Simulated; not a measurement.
SiO2 (P3_121), relaxed with PBE (plane waves, PAW): a = b = 5.0201 Å, c = 5.5089 Å, α = β = 90.00°, γ = 120.00°.

gap (eV): 5.68
ΔH_f (eV/atom): -2.76

### Question
The same phase is relaxed and computed with r²SCAN in the same code. What are the cell and these values now?

### Answer
a = b = 4.9209 Å, c = 5.4164 Å, α = β = 90.00°, γ = 120.00°.

* **gap (eV)**: 6.60
* **ΔH_f (eV/atom)**: -2.99

All cells were relaxed under the symmetry of their starts (and spin orders); stability against distortions was not tested throughout.

Potentials: the later of the program's two PAW sets.

The program is a plane-wave DFT code.

Formation energies count from the lowest solids of the elements computed at the same level, not from gases.
